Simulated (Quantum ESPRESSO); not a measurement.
**Ca(BH$_{4}$)$_{2}$: field gradients at the nuclei**

```
CaB2H8
1.0
    0.00000     4.39485     6.58907
    3.75122     0.00000     6.58907
    3.75122     4.39485     0.00000
Ca B H
2 4 16
Cartesian
  5.62684   6.59227   9.88360
  3.75122   4.39485   6.58907
  5.62684   6.59227  12.79215
  5.62684   6.59227   6.97506
  3.75122   4.39485   3.68052
  3.75122   4.39485   9.49762
  4.61123   2.19646   5.50583
  2.89122   6.59324   5.50583
  4.61123   6.59324   7.67231
  2.89122   2.19646   7.67231
  4.76683   4.39582   4.37778
  2.73562   4.39388   4.37778
  4.76683   4.39388   8.80036
  2.73562   4.39582   8.80036
  3.67620   3.40724   2.96614
  3.82625   5.38246   2.96614
  3.67620   5.38246  10.21200
  3.82625   3.40724  10.21200
  5.70186   3.18504   6.91747
  1.80059   5.60466   6.91747
  5.70186   5.60466   6.26067
  1.80059   3.18504   6.26067
```
The geometry is a computed Materials Project entry, not a measured one. It is Ca(BH4)2 in Fddd; whether this form has been observed was not checked. Stability against distortions was not tested.

Convention: |Vzz| is the largest principal value, η_Q = (Vxx − Vyy)/Vzz, |C_Q| = |eQVzz/h|. Cores are frozen. Against all-electron runs on small test molecules, this scheme's |Vzz| missed by +19 % on B, −3 to +1 % on H. Ca had no test against all-electron runs. Where η passes 0.9 the sign of Vzz means little.

Quadrupole moments taken as inputs (sizes, barn, from the tables of PySCF and pymatgen): ⁴³Ca 0.0408, ¹¹B 0.0406, ²H 0.00286.

Question: What do the calculations give at each independent site (field gradients by a PBE PAW density (pw.x of a modified build of Quantum ESPRESSO, JTH datasets) with the all-electron reconstruction of Petrilli and co-workers, 30 Ha, k-mesh 4×4×4 through Γ)?…

Answer: 
```json
[
 {"site": "Ca (atoms 1, 2)", "site symmetry": "222", "Vzz (10²¹ V/m²)": "-0.89", "η_Q": "0.16", "∣C_Q∣ (MHz)": "0.87 (⁴³Ca)"},
 {"site": "B (atoms 3, 4, 5, 6)", "site symmetry": "2", "Vzz (10²¹ V/m²)": "-0.23", "η_Q": "0.92", "∣C_Q∣ (MHz)": "0.23 (¹¹B)"},
 {"site": "H1 (atoms 7, 8, 9, 10, 11, 12, …)", "site symmetry": "1", "Vzz (10²¹ V/m²)": "1.64", "η_Q": "0.15", "∣C_Q∣ (MHz)": "0.11 (²H)"},
 {"site": "H2 (atoms 15, 16, 17, 18, 19, 20, …)", "site symmetry": "1", "Vzz (10²¹ V/m²)": "1.78", "η_Q": "0.15", "∣C_Q∣ (MHz)": "0.12 (²H)"}
]
```
